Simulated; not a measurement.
Problem. Each is relaxed and computed with r²SCAN in a plane-wave PAW code. Which is the only one with a gap?
A) InP, P6_422 (In on 3c, P on 3d)
B) NbP, CsCl type
C) InSb, NiAs type
D) Si3P4, I-43d (Si on 12a, P on 16c)

Solution. A, InP, P6_422 (In on 3c, P on 3d). InP: gap 0.41 eV; InSb: metal; NbP: metal; Si3P4: metal. Constructed cells (a structure type filled with these elements, in neither database checked): InP, P6_422 (In on 3c, P on 3d); NbP, CsCl type; Si3P4, I-43d (Si on 12a, P on 16c). Typed or built start, not in the databases checked: InSb, NiAs type. Not the usual ambient phase: InP, P6_422 (In on 3c, P on 3d); InSb, NiAs type. All cells were relaxed under the symmetry of their starts (and spin orders); stability against distortions was not tested throughout. Rows with no word on spin ran without spin polarisation. Spin–orbit coupling is left out wherever it is not named.

Potentials: the earlier of the program's two PAW sets. The files were generated under PBE; for other functionals the program regenerates the frozen cores, and for LDA and PBEsol the local potential too.
